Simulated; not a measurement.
**Is this MgCd₂Se₃ stable against decomposition?**

The calculation used DFT PBE, scalar-relativistic, plane waves, PAW. All cells share a 420 eV cutoff and Γ-centred k meshes spaced at most about 0.3 Å⁻¹ (2π included). No spin polarisation.

Energies over the elements count from the elements' standard structures at the same level, with no fitted energy shifts.

Temperature and zero-point effects are left out. No dispersion correction is applied, so the spacing and binding between layers, chains or molecules are poorly described (MgCd2Se3 P-4m2). The reference form of Se is held partly by dispersion forces, which this level lacks.

The competitors are the elements and 15 reference phases of this chemical system (from databases or known types, among them CdSe, CdSe2, Mg15Cd, Mg2Cd, Mg3Cd, Mg5Cd, Mg5Se, Mg7Cd), relaxed at the same level; other known phases may be missing.

The candidate was reached from: Hf2GaSb3 type (P-4m2).

```cif
data_structure
_symmetry_space_group_name_H-M 'P 1'
_symmetry_Int_Tables_number 1
_cell_length_a 3.8461
_cell_length_b 3.8461
_cell_length_c 11.5437
_cell_angle_alpha 90.000
_cell_angle_beta 90.000
_cell_angle_gamma 90.000
_cell_volume 170.76
loop_
_atom_site_label
_atom_site_type_symbol
_atom_site_fract_x
_atom_site_fract_y
_atom_site_fract_z
_atom_site_occupancy
Mg1 Mg 0.50000 0.50000 0.00000 1
Cd1 Cd 0.50000 0.00000 0.59683 1
Cd2 Cd 0.00000 0.50000 0.40318 1
Se1 Se 0.50000 0.00000 0.35344 1
Se2 Se 0.00000 0.50000 0.64656 1
Se3 Se 0.00000 0.00000 0.00000 1
```

The lowest competing mixture at this composition:

```
phase       space group             source  share of atoms  ΔE_f (eV/atom)
 CdSe   F-43m (No. 216)  Materials Project          0.6667          -0.633
 MgSe  P6_3mc (No. 186)  Materials Project          0.3333          -1.261
```

Question: What are the hull's energy here, the candidate's formation energy and its margin?

Answer: The hull lies at -0.842 eV/atom, the weighted sum of the last column. The candidate has -0.552 eV/atom, which is 0.29 eV/atom above it. The candidate matches no cell in the subsets of the Crystallography Open Database and the Materials Project at hand. The margin is far too high for a likely synthesis.
